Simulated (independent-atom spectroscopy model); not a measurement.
Model calculation of the angle-resolved photoelectron peak ratio of a uniform film on a substrate, with effective attenuation lengths from TPP-2M inelastic mean free paths (nominal band gaps) corrected for elastic scattering by the single-scattering albedo, Dirac-Hartree-Slater cross sections, magic-angle geometry in the dipole approximation. Angles are from the surface normal. Film Ni (8.19 g/cm³) on SiO₂ (2.2 g/cm³), photon energy 1253.6 eV, peaks Ni 2p3/2 (film) and O 1s (substrate).

Attenuation lengths: 0.601 nm for the film peak in the film, 0.953 nm for the substrate peak in the film and 2.05 nm in the substrate.

Q: The model is R = R∞·[1 − exp(−d/(L_f cos θ))]/exp(−d/(L_s cos θ)), with L_f and L_s the lengths of the film and substrate peaks in the film, and R∞ = 2.669 the ratio of the two bulk signals. How thick is the film?

```
emission angle (°)  film/substrate ratio
                 0                  23.4
                10                  24.3
                20                  27.2
                30                  33.4
                40                  46.9
                45                  59.8
                50                  81.8
                55                   124
```

A: d = 2.1 nm. At normal emission 1 − exp(−d/L_f) = 0.970 and exp(−d/L_s) = 0.110, which gives R ≈ 23.4.
